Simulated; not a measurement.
LiPd:
```
LiPd
1.0
    2.93912     0.00000     0.00000
    0.00000     2.93912     0.00000
    0.00000     0.00000     2.93912
Li Pd
1 1
Direct
  0.00000   0.00000   0.00000
  0.50000   0.50000   0.50000
```

Relaxed with PBEsol. Special points in fractions of this cell's reciprocal vectors: Γ (0.000, 0.000, 0.000); X (0.000, 0.500, 0.000); M (0.500, 0.500, 0.000); R (0.500, 0.500, 0.500).

Task: List the band energies nearest the Fermi level at these points for PBEsol (plane waves, PAW).

Result: In eV from the Fermi level; about four levels below, and above only those within 1 eV (degenerate sets whole), none deeper than 8.9 eV; … stands for higher levels left out; points with the same levels are listed once.

```
k                          below        above
-  -----------------------------  -----------
Γ  -3.51 -3.51 -0.79 -0.79 -0.79            …
X        -1.88 -1.88 -0.69 -0.03            …
M         -2.94 -1.59 -1.59 0.00            …
R              -3.67 -3.67 -3.67  0.06 0.06 …
```

Space group Pm-3m (CsCl type). The workflow started from an entry of the Crystallography Open Database (COD), which files this formula under 2 space groups. Its standing as an ambient phase is unchecked. The cell was relaxed with PBEsol under the symmetry of its start; its stability against distortions is not shown here. No spin polarisation was allowed. Scalar-relativistic: spin–orbit coupling is off unless named, which matters more the heavier the elements.

Potentials: the later of the program's two PAW sets.
